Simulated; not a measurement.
**¹²¹Sb NMR of the central transition in SrLiSbS₃**

Cell: a measured structure from the Crystallography Open Database (COD), its atoms then relaxed with r2SCAN in this cell.

```cif
data_SrLiSbS3
_symmetry_space_group_name_H-M 'P2_1/c'
_symmetry_Int_Tables_number 14
_cell_length_a 5.9300
_cell_length_b 12.3260
_cell_length_c 7.9410
_cell_angle_alpha 90.000
_cell_angle_beta 90.311
_cell_angle_gamma 90.000
loop_
_atom_site_label
_atom_site_type_symbol
_atom_site_symmetry_multiplicity
_atom_site_Wyckoff_symbol
_atom_site_fract_x
_atom_site_fract_y
_atom_site_fract_z
Li Li 4 e 0.2420 0.7307 0.3555
Sr Sr 4 e 0.7549 0.5757 0.1528
Sb Sb 4 e 0.7354 0.9076 0.1491
S13 S 4 e 0.3301 0.8779 0.1352
S17 S 4 e 0.8183 0.7707 0.3669
S21 S 4 e 0.7416 0.0667 0.3446
```

One atom of each set is listed.

Method: Kohn–Sham DFT, r2SCAN, plane waves and PAW, scalar-relativistic, 500 eV cutoff, Γ-centred 5×3×4 k-points, Fermi–Dirac smearing 0.02 eV.

¹²¹Sb has I = 5/2 and Q = -543.0 mb (Pyykkö 2018); at 23.5 T its Larmor frequency is ν₀ = 241.0 MHz (from the bare nuclear moment; shielding lowers the observed one by a per cent or two). Only the quadrupole interaction is simulated: positions count from each site's isotropic chemical shift, and shift anisotropy, dipolar and J coupling are left out.

Simulated pattern of one Sb site (static powder, Gaussian broadening 500 kHz):

offset (kHz), height and a bar:
```
 -11551.4          0 
 -10769.2         16 #####
  -9987.1         45 ##############
  -9204.9         49 ###############
  -8422.8         53 ################
  -7640.6         57 #################
  -6858.4         64 ###################
  -6076.3         75 ######################
  -5294.1        100 ##############################
  -4512.0         83 #########################
  -3729.8         69 #####################
  -2947.7         64 ###################
  -2165.5         61 ##################
  -1383.4         59 ##################
   -601.2         59 ##################
    180.9         54 ################
    963.1         49 ###############
   1745.2         55 #################
   2527.4         68 ####################
   3309.5        100 ##############################
   4091.7         63 ###################
   4873.8         46 ##############
   5656.0         15 #####
   6438.1          0
```

Task: Which |C_Q| and η does the pattern imply?

Result: The pattern spans 16183 kHz before broadening and its centre of gravity is at -2467 kHz, which fixes P_Q; the places of the horns and steps fix η. That gives P_Q = 315 MHz, |C_Q| = 309 MHz and η = 0.35. The sign of C_Q can't be read from the pattern.

With ν_Q/ν₀ up to 0.19, terms beyond second order are no longer negligible.

Without spin–orbit coupling (the program notes it for Sb) the gradients can shift by some per cent, and by up to a factor of two, as the program warns. With these PAW files V_zz is typically within 2 to 3 % of all-electron values, but misses above 10 % occur on Sb.

Timing: the run behind this (24 atoms in its input) took 13 min (wall time) on 2 threads of Intel Xeon at 2.5 GHz (Skylake/Cascade Lake). Command: `dft run input.yaml --threads 2 --pin off --max-ram 5120MiB --backend cpu --events-out ev --progress --plain --runs-dir out`. The host was shared, so the time is rough. The program was a development build.
